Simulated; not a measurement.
AlN (zinc blende, F-43m) at seven volumes, the unnamed program at the PBEsol level (PAW), scaled uniformly. One row is withheld.

```json
[
 {"V (Å³/atom)": "9.539", "P (GPa)": "22.74"},
 {"V (Å³/atom)": "9.854", "P (GPa)": "14.03"},
 {"V (Å³/atom)": "10.168", "P (GPa)": "?"},
 {"V (Å³/atom)": "10.483", "P (GPa)": "0.03"},
 {"V (Å³/atom)": "10.797", "P (GPa)": "-5.57"},
 {"V (Å³/atom)": "11.112", "P (GPa)": "-10.41"},
 {"V (Å³/atom)": "11.426", "P (GPa)": "-14.58"}
]
```

Task: Fit the shown pressures and predict the withheld one.

Result: P = (3/2)B₀(x^(7/2) − x^(5/2))[1 + (3/4)(B′ − 4)(x − 1)] with x = (V₀/V)^(2/3). Least squares on the six rows gives V₀ = 10.485 Å³/atom, B₀ = 200 GPa, B′ = 3.88. At V = 10.168, x = 1.0207 and P = 6.52 GPa. The run itself gave 6.51 GPa.

The PBEsol relaxation kept the symmetry of its start.

Potentials: the earlier of the program's two PAW sets. The files were generated under PBE; for other functionals the program regenerates the frozen cores, and for LDA and PBEsol the local potential too.
